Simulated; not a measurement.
input.yaml:

```yaml
crystal:
  lattice:
    - [4.374700015, 0.0, 0.0]
    - [0.0, 4.374700015, 0.0]
    - [0.0, 0.0, 4.374700015]
  atoms:
    - { symbol: Pa, position: [0.0, 0.5, 0.5], spin: 0.05 }
    - { symbol: Pa, position: [0.5, 0.5, 0.0], spin: 0.05 }
    - { symbol: Pa, position: [0.5, 0.0, 0.5], spin: 0.05 }
    - { symbol: Rh, position: [0.0, 0.0, 0.0] }
basis:
  ecutwfc: 420
  ecutrho_ratio: 4
kpoints:
  mp_grid: { grid: [8, 8, 8] }
hamiltonian:
  xc: pbesol
scf:
  occupations: { method: gaussian, width: 0.05 }
output:
  forces: true
  stress: true
  eigenvalues: true
  populations: true
magnetization:
  spin_polarized: true
```

This is a trial structure made by placing the elements on a prototype's sites, so it needn't be the stable form.

Output, machine lines left out:

```
band count auto-derived: 55 (N_el = 56.0; filled up to band 28; 34 by the electrons, moments and atoms)
Pseudopotentials: kind: paw
Pseudopotential: Pa, paw, valence charge 13, recommended cutoff 420 eV (normal), Pa.paw
Pseudopotential: Rh, paw, valence charge 17, recommended cutoff 420 eV (normal), Rh.paw
Crystal: 4 atoms, lattice volume = 83.723 Å³
Basis set: ecut = 420 eV, 1647 PW (Γ), exchange–correlation on 60×60×60 points (8 copies of the dense FFT grid, shifted against one another)
Bands: 55, of which v1, the nominal top of the filled ones, is band 28 counted from 1 (27 counted from 0)
Symmetry: 48 space group operations
Space group: Pm-3m (ITA 221), of the structure as read, at distance tolerance 4.4e-5 Å
Magnetic group: BNS 221.92 (UNI 1594), of the structure as read, at distance tolerance 4.4e-5 Å
k-points: 35 of 512
Initial density: superposition of atomic densities (chi_scale 0.1, normalization cell, long waves kept (reshape's long-wave potential 0.00 eV rms))
Starting moments: Σ|m| = 0.15 μB on 3 of 4 sites
Initial wavefunctions: pseudopotential atomic-orbital guess
Functional: x = pbesol(κ = 0.804, μ = 0.12346), c = pbesol(β = 0.046)
```

SCF trace (energy estimate counted from the last row):
```tsv
iteration	ΔE (eV)	density residual (eV)	M (μB)
1	-11.880	1.29e2	0.809
2	-0.796	2.83e0	0.495
3	-0.413	1.40e0	0.455
4	0.070	1.22e-1	0.214
5	0.035	2.99e-2	0.125
6	3.9e-03	1.28e-2	0.050
7	2.6e-04	2.29e-4	0.002
8	-2.0e-06	1.23e-4	0.006
9	3.0e-06	3.93e-6	0.003
10	0.000	9.15e-8	0.001
11	0.000	4.77e-8	0.001
12	0.000	2.28e-8	0.000
13	0.000	1.20e-9	0.000
```

```
SCF 1 converged in 13 iterations: F = -46739.252413 eV  dr2 = 1.20e-9
SCF converged after 13 iterations
Magnetization: 0.0000 μB (28.0000 up, 28.0000 down)
Absolute magnetization: 0.0000 μB (∫|ρ↑−ρ↓|, with the PAW one-centre terms)
Per-site moments (μB) at R_I (Å): [(0.00000, 1.27602), (0.00000, 1.27602), (0.00000, 1.27602), (0.00000, 1.27602)]
Free energy (F): -46739.252413 eV
E sigma→0 (E₀):  -46739.245755 eV
Entropy (-TS):   -0.013315 eV (-3.329 meV/atom)
Fermi energy:    21.550255 eV
--- Per-component energies (eV) ---
  E_band       = 148.835963
  E_kinetic    = 1337.531918
  E_local      = -2791.124744  (includes V_loc(G=0)·N_el)
  E_nonlocal   = 935.578008
  E_hartree    = 1035.758017
  E_xc         = -929.572877
  E_vxc        = -823.901634  (∫ρ·V_xc dr)
  E_paw        = -40367.796756  (= ΣΔE_a)
  E_vpaw       = -580.763604  (= ΣTr[D̂ρ^β])
  E_aug_tail   = 0.000850  (compensation charges beyond the density's cutoff)
  E_ewald      = -5960.363002
  E_core_change = 0.749487  (= ΣΔE_core)
  E_smearing   = -0.013315  (= −TS)
--- Forces (eV/Å), atoms counted from 1 ---
  atom   1  Pa     0.00000000     0.00000000     0.00000000
  atom   2  Pa     0.00000000     0.00000000     0.00000000
  atom   3  Pa     0.00000000     0.00000000     0.00000000
  atom   4  Rh     0.00000000     0.00000000     0.00000000
--- Stress (GPa, compression-positive) ---
        2.649029       0.000000       0.000000
        0.000000       2.649029       0.000000
        0.000000       0.000000       2.649029
  P = ⅓ Tr σ = 2.6490 GPa (26.490 kbar)
--- Löwdin populations: 4 sites ---
  site symbol       q [e]    m [muB]
     0     Pa     13.1438     0.0000
     1     Pa     13.1438     0.0000
     2     Pa     13.1438     0.0000
     3     Rh     16.4616     0.0000
```

In short (PBEsol): pressure 2.6 GPa, gap on the mesh zero (metallic), no spin moment left.

For elements this heavy, spin–orbit coupling would shift levels and gaps; it isn't included here. The starting moments died out; a magnetic state reached from other starts isn't excluded.

Cost: of two timed runs behind this (inputs of 4 atoms), the shorter needed 10 s of wall time and the longer 16 s, on 4 threads (processor not recorded). Of these: PBEsol single point, 10 s. The program was a development build.
